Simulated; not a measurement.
The cell whose phonons are given is a generated cell of Sb: the first start was made by placing the elements on the sites of a structure type, and the end was not matched to a known phase here, so it may be hypothetical. Known forms of Sb include space group No. 166.

Phonons of a relaxed structure of Sb by density-functional perturbation theory (low response-accuracy setting, no LO–TO term) at Γ and zone-boundary points with q components 0 or ½ of the primitive reciprocal vectors. These are PBEsol (plane waves to 420 eV, PAW, scalar-relativistic) values and carry that method's errors. Γ-centred k-mesh 16×16×16, Fermi–Dirac smearing 0.05 eV. The values are rounded to 5 cm⁻¹; in metals and narrow-gap cells they move by 10 % and more with mesh and smearing.

```
Sb
1.0
    3.05960     0.00000     0.00000
    0.00000     3.05960     0.00000
    0.00000     0.00000     3.05960
Sb
1
Direct
  0.50000   0.50000   0.50000
```

Space group Pm-3m (No. 221), AFLOW prototype A_cP1_221_a (A_h).

| q | wavenumbers (cm⁻¹; i marks imaginary) |
|---|---|
| Γ | 0 (×3) |
| X (½, 0, 0) | 35 (×2), 115 |
| M (½, ½, 0) | 50, 95 (×2) |
| R (½, ½, ½) | 100i (×3) |

It is dynamically unstable: imaginary modes at R (½, ½, ½) (100i cm⁻¹).

Following the mode at R (½, ½, ½) (one member of a degenerate set): The pattern moves Sb by 1.00 (largest amplitude of each element, relative to the largest of all) and lowers the symmetry to I4/mmm (No. 139) in a cell of 2 atoms. On relaxation it does not go back: it reaches I4/mmm (No. 139), 0.02 eV/atom below the parent; volume +2.6 %. This is the end of one direction of the degenerate mode, relaxed within the symmetry of that pattern, and not necessarily a minimum. Other combinations of the mode were not followed here; the one along the cube's body diagonal leads towards the known rhombohedral form of Sb (No. 166).

Space group I4/mmm (No. 139); a = 4.344 Å, b = 4.344 Å, c = 6.227 Å, α = 90.00°, β = 90.00°, γ = 90.00°

```csv
atom,site,symmetry,x,y,z
Sb,4e,4mm,0.0000,0.0000,0.2301
```
(The calculation used a cell of 2 atoms; values per cell refer to that cell.)

No spin polarisation in the result.
